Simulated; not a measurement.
Input file for the program:

Input:
```yaml
crystal:
  lattice:
    - [0.0, 4.13355, 4.27525]
    - [2.4, 0.0, 4.27525]
    - [2.4, 4.13355, 0.0]
  atoms:
    - { symbol: Si, position: [0.6635, 0.3365, 0.6635] }
    - { symbol: Si, position: [0.3365, 0.6635, 0.3365] }
    - { symbol: Si, position: [0.5865, 0.9135, 0.5865] }
    - { symbol: Si, position: [0.9135, 0.5865, 0.9135] }
    - { symbol: Ti, position: [0.0, 0.0, 0.0] }
    - { symbol: Ti, position: [0.25, 0.25, 0.25] }
kpoints:
  mp_grid: { grid: [7, 7, 7] }
basis: { xc_grid: 2 }
hamiltonian:
  xc: pbe
  pseudopotentials: { kind: paw }
scf:
  occupations: { method: gaussian, width: 0.05 }
relax:
  f_tol: 0.02
  max_steps: 150
  cell: {}
output: { eigenvalues: true }
```

Output (shortened):

```
Pseudopotential: Si, paw, valence charge 4
Pseudopotential: Ti, paw, valence charge 12
Functional definition: PBE
Crystal: 6 atoms, lattice volume = 84.825 Å³
Basis set: ecut = 420 eV, 1627 PW (Γ), exchange–correlation on 80×72×64 points (8 copies of the dense FFT grid, shifted against one another)
Bands: 26, of which v1, the nominal top of the filled ones, is band 20 counted from 1 (19 counted from 0)
Symmetry: 8 space group operations
Space group: Fddd (ITA 70), of the structure as read, at distance tolerance 4.4e-5 Å
k-points: 64 of 343
SCF 1 converged in 6 iterations: F = -7545.911713 eV  dr2 = 1.01e-8
relax step   1: F+E_penalty+E_count = -7545.91171318 eV  Δ(F+E_penalty+E_count) = +0.000e0 eV  max|allowed force component| = 2.903e-2 eV/Å  Δτ_max = 0.0000 Å  P = +0.395 GPa  Ω = 84.825 Å³  (6 SCF iters, dr2 threshold 1.00e-7 eV, accepted)
Crystal: 6 atoms, lattice volume = 84.925 Å³
SCF 2 converged in 6 iterations: F = -7545.913084 eV  dr2 = 4.27e-10
relax step   2: F+E_penalty+E_count = -7545.91308399 eV  Δ(F+E_penalty+E_count) = -1.371e-3 eV  max|allowed force component| = 2.062e-2 eV/Å  Δτ_max = 0.0017 Å  P = +0.082 GPa  Ω = 84.925 Å³  energy of the carried Pulay correction = -1.821e-5 eV  (6 SCF …
Crystal: 6 atoms, lattice volume = 84.975 Å³
SCF 3 converged in 6 iterations: F = -7545.913495 eV  dr2 = 5.73e-11
relax step   3: F+E_penalty+E_count = -7545.91349508 eV  Δ(F+E_penalty+E_count) = -4.111e-4 eV  max|allowed force component| = 1.640e-2 eV/Å  Δτ_max = 0.0009 Å  P = +0.024 GPa  Ω = 84.975 Å³  energy of the carried Pulay correction = -2.745e-5 eV  (6 SCF …
Crystal: 6 atoms, lattice volume = 85.002 Å³
SCF 4 converged in 6 iterations: F = -7545.913551 eV  dr2 = 1.06e-11
relax step   4: F+E_penalty+E_count = -7545.91355054 eV  Δ(F+E_penalty+E_count) = -5.546e-5 eV  max|allowed force component| = 9.959e-3 eV/Å  Δτ_max = 0.0011 Å  P = -0.015 GPa  Ω = 85.002 Å³  energy of the carried Pulay correction = -3.232e-5 eV  (6 SCF …
Crystal: 6 atoms, lattice volume = 85.002 Å³
SCF 5 converged in 7 iterations: F = -7545.913587 eV  dr2 = 2.14e-15
relax step   5: F+E_penalty+E_count = -7545.91358670 eV  Δ(F+E_penalty+E_count) = -3.616e-5 eV  max|allowed force component| = 9.959e-3 eV/Å  Δτ_max = 0.0000 Å  P = -0.015 GPa  Ω = 85.002 Å³  stress off target by 3.35e-2 GPa  SCF on the basis re-selected at …
SCF converged after 7 iterations
Stability not checked: this state was not tested for a lower state beside it, because too few of the mixer's solves of this state at the end of the SCF gave a …
Free energy (F): -7545.913587 eV
Harris-Foulkes:  -7545.913587 eV  (|F-HF|=0.00e0)
Internal energy: -7545.910333 eV  (E = F + TS)
E sigma→0 (E₀):  -7545.911960 eV
Entropy (-TS):   -0.003254 eV (-0.542 meV/atom)
Fermi energy:    12.442481 eV
--- Per-component energies (eV) ---
  E_band       = -221.063120
  E_kinetic    = 717.980552
  E_local      = -2039.110852  (includes V_loc(G=0)·N_el)
  E_nonlocal   = 116.780303
  E_hartree    = 887.909472
  E_xc         = -422.903228
  E_vxc        = -440.738301  (∫ρ·V_xc dr)
  E_paw        = -4145.993218  (= ΣΔE_a)
  E_vpaw       = -351.794029  (= ΣTr[D̂ρ^β])
  E_aug_tail   = 0.000262  (compensation charges beyond the density's cutoff)
  E_ewald      = -2660.573623
  E_smearing   = -0.003254  (= −TS)
  E_closure    = 0.000000  (closes the sum)
  Σ components = -7545.913587   (vs F -7545.913587, Δ=0.00e0)
--- Forces (eV/Å), atoms counted from 1 ---
  atom   1  Si     0.00000000    -0.00995851     0.00000000
  atom   2  Si     0.00000000     0.00995851     0.00000000
  atom   3  Si     0.00000000     0.00995851     0.00000000
  atom   4  Si     0.00000000    -0.00995851     0.00000000
  atom   5  Ti     0.00000000     0.00000000     0.00000000
  atom   6  Ti     0.00000000     0.00000000     0.00000000
  max |Σ_I F_I| component: 6.94e-18 eV/Å
--- Stress (GPa, compression-positive) ---
        0.008960       0.000000       0.000000
        0.000000      -0.033501       0.000000
        0.000000       0.000000      -0.019741
  P = ⅓ Tr σ = -0.0148 GPa (-0.148 kbar)
--- Band table (eV; the first three rows and the last of 64) ---
  k-point 0: bands = ["-43.8266", "-43.7996", "-20.2041", "-20.2029", "-20.1184", "-20.1038", "-20.0955", "-20.0827", "-0.0665", "5.7519", "6.7271", "7.1012", "7.4817", "8.6943", "8.7113", "9.9243", "10.1961", "10.3971", "10.6731", "11.1058", "11.5488", …
  k-point 1: bands = ["-43.8256", "-43.8006", "-20.2056", "-20.1998", "-20.1243", "-20.1039", "-20.0939", "-20.0826", "0.1451", "5.4875", "5.9106", "6.9598", "7.8239", "8.6274", "9.1447", "9.7126", "10.2885", "10.4125", "11.1802", "11.2826", "11.5325", …
  k-point 2: bands = ["-43.8229", "-43.8031", "-20.2100", "-20.1907", "-20.1392", "-20.1026", "-20.0917", "-20.0820", "0.7527", "4.5879", "5.0801", "6.7988", "7.6333", "8.3580", "9.4105", "9.9015", "10.7063", "11.1408", "11.3746", "11.7041", "12.3033", …
  k-point 63: bands = ["-43.8136", "-43.8123", "-20.1847", "-20.1783", "-20.1475", "-20.1383", "-20.0867", "-20.0830", "1.9597", "1.9932", "5.9328", "6.9254", "7.8814", "9.2011", "9.4165", "9.8960", "10.7864", "11.0011", "11.4397", "11.4758", "13.3362", …
--- Relaxed structure (4 steps of the walk, 4 accepted, 1 SCFs on fresh bases) ---
  F+E_penalty+E_count = -7545.91358670 eV   max|allowed force component| = 9.959e-3 eV/Å   (the final SCF, on the basis selected at the relaxed cell)
  cell:  # Å, volume = 85.0016 Å³
    - [0.0, 4.123927568126464, 4.287367550237116]
    - [2.4037825996908757, 1.2019590667240918e-19, 4.287367550237116]
    - [2.4037825996908757, 4.123927568126464, 1.1621210222226544e-19]
  atoms:
    - { symbol: Si, position: [0.6630557834939309, 0.3369442165060691, 0.663055783493931] }
    - { symbol: Si, position: [0.3369442165060692, 0.6630557834939308, 0.3369442165060692] }
    - { symbol: Si, position: [0.5869442165060691, 0.9130557834939309, 0.586944216506069] }
    - { symbol: Si, position: [0.9130557834939309, 0.5869442165060691, 0.9130557834939306] }
    - { symbol: Ti, position: [0.0, 0.0, 0.0] }
    - { symbol: Ti, position: [0.25, 0.25, 0.25] }
```

Cost: roughly 50 core-seconds on shared cores.

The cell was relaxed with PBE under the symmetry of its start. No spin polarisation was allowed.

Potentials: the later of the program's two PAW sets.

The program is a plane-wave DFT code.
